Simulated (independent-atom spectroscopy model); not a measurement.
## Angle-resolved photoemission from 0.49 nm Si₃N₄ on SrTiO₃

Calculated: angle-resolved photoelectron peak ratio of a uniform film on a substrate, with effective attenuation lengths from TPP-2M inelastic mean free paths (nominal band gaps) corrected for elastic scattering by the single-scattering albedo, Dirac-Hartree-Slater cross sections, magic-angle geometry in the dipole approximation. Angles are from the surface normal. Film Si₃N₄ (2.9 g/cm³) on SrTiO₃ (5.12 g/cm³), photon energy 1486.7 eV, peaks N 1s (film) and O 1s (substrate).

Attenuation lengths: 2.32 nm for the film peak in the film, 2.08 nm for the substrate peak in the film and 1.58 nm in the substrate.

The ratio is R = R∞·[1 − exp(−d/(L_f cos θ))]/exp(−d/(L_s cos θ)), with L_f and L_s the first two lengths and R∞ = 0.8943 the ratio of the bulk signals, which holds the third.

```
emission angle (°)  film/substrate ratio
                 0                 0.215
                10                 0.219
                20                 0.231
                30                 0.253
                40                 0.292
                45                 0.321
                50                 0.360
                55                 0.414
```
